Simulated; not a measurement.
A relaxation computed with an electronic-structure code, from input to last step.

```yaml
crystal:
  lattice:
    - [3.800742516, 0.0, 0.0]
    - [0.0, 3.800742516, 0.0]
    - [0.0, 0.0, 7.7038510754]
  atoms:
    - { symbol: Ti, position: [0.0, 0.5, 0.295987691] }
    - { symbol: Ti, position: [0.5, 0.0, 0.704012309] }
    - { symbol: Sn, position: [0.0, 0.0, 0.0] }
    - { symbol: Sn, position: [0.5, 0.5, 0.0] }
    - { symbol: S, position: [0.0, 0.5, 0.6178996393] }
    - { symbol: S, position: [0.5, 0.0, 0.3821003607] }
basis:
  ecutwfc: 420
kpoints:
  mp_grid: { grid: [10, 10, 6] }
hamiltonian:
  xc: pbesol
scf:
  occupations: { method: gaussian, width: 0.1 }
output:
  forces: true
  stress: true
  eigenvalues: true
  write_density: true
  write_potential: true
  elf: true
  volumetric_format: npy
relax:
  adjacent_minimum: "off"
  f_tol: 0.01
  max_steps: 60
  cell: { stress_tol: 0.1 }
```

```bash
dft run input.yaml --threads 1 --pin off --max-ram 2560MiB --backend cpu --events-out ev --progress --plain --runs-dir out
```

Computed with DFT PBEsol, scalar-relativistic, plane waves, PAW.

Of 5 frames 4 are shown, positions in Å and forces in eV/Å; the SCF threshold varies from step to step. Steps run on the plane waves of an earlier cell, with a Pulay correction in the pressure. The basis is chosen afresh for the last frame, the zero of the energies, and at times for earlier ones too; energy and pressure step there, also at an unchanged geometry. The mark taken_back stands on steps that the optimiser undid.

```xyz
6
Lattice="3.8007 0.0000 0.0000 0.0000 3.8007 0.0000 0.0000 0.0000 7.7039" Properties=species:S:1:pos:R:3:forces:R:3 pbc="T T T" step=1 free_energy_over_end_meV_per_atom=0.05 pressure_GPa=-0.08
Ti    0.0000    1.9004    2.2802    0.0000    0.0000    0.0392
Ti    1.9004    0.0000    5.4236    0.0000    0.0000   -0.0392
Sn    0.0000    0.0000    0.0000    0.0000    0.0000    0.0000
Sn    1.9004    1.9004    0.0000    0.0000    0.0000    0.0000
S     0.0000    1.9004    4.7602    0.0000    0.0000   -0.0373
S     1.9004    0.0000    2.9436    0.0000    0.0000    0.0373
6
Lattice="3.7960 0.0000 0.0000 0.0000 3.7960 0.0000 0.0000 0.0000 7.7314" Properties=species:S:1:pos:R:3:forces:R:3 pbc="T T T" step=2 free_energy_over_end_meV_per_atom=0.16 pressure_GPa=-0.14 taken_back
Ti    0.0000    1.8980    2.2920    0.0000    0.0000   -0.0067
Ti    1.8980    0.0000    5.4394    0.0000    0.0000    0.0067
Sn    0.0000    0.0000    0.0000    0.0000    0.0000    0.0000
Sn    1.8980    1.8980    0.0000    0.0000    0.0000    0.0000
S     0.0000    1.8980    4.7671    0.0000    0.0000    0.0566
S     1.8980    0.0000    2.9643    0.0000    0.0000   -0.0566
6
Lattice="3.7984 0.0000 0.0000 0.0000 3.7984 0.0000 0.0000 0.0000 7.7101" Properties=species:S:1:pos:R:3:forces:R:3 pbc="T T T" step=3 free_energy_over_end_meV_per_atom=0.00 pressure_GPa=-0.02
Ti    0.0000    1.8992    2.2843    0.0000    0.0000    0.0114
Ti    1.8992    0.0000    5.4258    0.0000    0.0000   -0.0114
Sn    0.0000    0.0000    0.0000    0.0000    0.0000    0.0000
Sn    1.8992    1.8992    0.0000    0.0000    0.0000    0.0000
S     0.0000    1.8992    4.7610    0.0000    0.0000   -0.0048
S     1.8992    0.0000    2.9491    0.0000    0.0000    0.0048
6
Lattice="3.7984 0.0000 0.0000 0.0000 3.7984 0.0000 0.0000 0.0000 7.7089" Properties=species:S:1:pos:R:3:forces:R:3 pbc="T T T" step=5 free_energy_over_end_meV_per_atom=0.00 pressure_GPa=0.00
Ti    0.0000    1.8992    2.2846    0.0000    0.0000    0.0040
Ti    1.8992    0.0000    5.4243    0.0000    0.0000   -0.0040
Sn    0.0000    0.0000    0.0000    0.0000    0.0000    0.0000
Sn    1.8992    1.8992    0.0000    0.0000    0.0000    0.0000
S     0.0000    1.8992    4.7601    0.0000    0.0000   -0.0008
S     1.8992    0.0000    2.9488    0.0000    0.0000    0.0008
```

The run took 120 s on 1 thread of Arm Neoverse V2 (shared host), peak memory 0.57 GiB.